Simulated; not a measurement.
Ga$_{2}$Cu:
Space group P4/mmm (No. 123); a = b = 2.7945 Å, c = 5.7687 Å, α = β = γ = 90.00°

| atom | site | symmetry | x | y | z |
|---|---|---|---|---|---|
| Ga | 2h | 4mm | 0.5000 | 0.5000 | 0.2840 |
| Cu | 1a | 4/mmm | 0.0000 | 0.0000 | 0.0000 |

Relaxed with PBEsol.

Question: Decompose the optical modes at the zone centre into irreducible representations, and say which are infrared and Raman allowed.

Answer: Point group 4/mmm: Γ_opt = A1g + A2u + Eg + Eu. Infrared: A2u, Eu. Raman: A1g, Eg.

Question: Assign frequencies (DFPT, the unnamed program at the PBEsol level (PAW)).

Answer: Eg 72, Eu 148, A2u 192, A1g 242 cm⁻¹.

The first step of the workflow began from a Materials Project structure, measured or hypothetical; the Crystallography Open Database files this formula in space group No. 123, but the cells were not matched. Its standing as an ambient phase is unchecked. The PBEsol relaxation kept the symmetry of its start; of distortions, only those at the zone centre were tested. The run is not spin-polarised. As this level gives no gap, phonon frequencies hold no LO–TO term and depend on the k-mesh and smearing (Fermi–Dirac, 0.1 eV here). Axis ratios of metals converge slowly with the k-mesh, so a and c are less sure than the volume.

Potentials: the later of the program's two PAW sets.
